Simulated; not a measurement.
NbN (rock salt) is sheared across one {110} plane: the third cell vector gains the shift, so faults repeat every 4.7 Å. The cut lies between planes 1.56 Å apart; the cell height is held.

```xyz
6
Lattice="3.1195 0.0000 0.0000 0.0000 4.4116 0.0000 1.5597 2.2058 4.6792" Properties=species:S:1:pos:R:3 pbc="T T T"
N      1.2998     1.8382     3.8993
N      1.2998     1.8382     0.7799
N      2.8595     4.0439     2.3396
Nb     1.2998     4.0439     3.8993
Nb     1.2998     4.0439     0.7799
Nb     2.8595     1.8382     2.3396
```

In-plane vectors a = (3.119, 0.000) Å, b = (0.000, 4.412) Å, area 13.76 Å². The shift is s times the vector a (length 3.119 Å), so s = 1 restores the start. Atoms relax along the normal only. γ = [E(shift) − E(0)] / area.

Computed with r2SCAN (plane waves to 500 eV, PAW, scalar-relativistic). k mesh 13×13×13 (Γ-centred), Fermi-Dirac smearing 0.05 eV. Energies are extrapolated to zero smearing. Some relaxations began with atoms very close together and may have settled on another branch. With partly filled bands, the k mesh leaves noise in γ, roughly 0.02 J/m² as judged from a few cases. Faults lie only 4.7 Å apart, and holding the cell height raises γ above its relaxed value. NbN is run without spin polarisation. NbN was relaxed with its symmetry unable to fall. The PAW data are the program's earlier set. This is a high-temperature form of NbN. γ is measured from zero shift. The last digit holds for this mesh only.

| s | γ (J/m²) |
|---|---|
| 0.000 | 0.00 |
| 0.083 | 0.40 |
| 0.167 | 1.12 |
| 0.250 | 1.73 |
| 0.333 | 2.10 |
| 0.417 | withheld |
| 0.500 | withheld |
| 0.583 | withheld |
| 0.667 | 2.10 |
| 0.750 | 1.73 |
| 0.833 | 1.12 |
| 0.917 | 0.40 |

Q: Fit a Fourier form (three harmonics of 1 − cos and sin) to the given rows and predict γ at s = 0.417.

A: Least squares on the 9 given rows: γ = (1.190)·[1 − cos(2πs)] + (0.211)·[1 − cos(4πs)] + (0.112)·[1 − cos(6πs)], in J/m²; root-mean-square residual 0.013 J/m². At 0.417 the fit gives 2.44 J/m²; the calculation gives 2.25 J/m², so the interpolation is off by 0.19 (+8.4 %). 

(The slope of γ gives the shear force per area between the displaced halves; near zero shift its curvature is an elastic stiffness.)
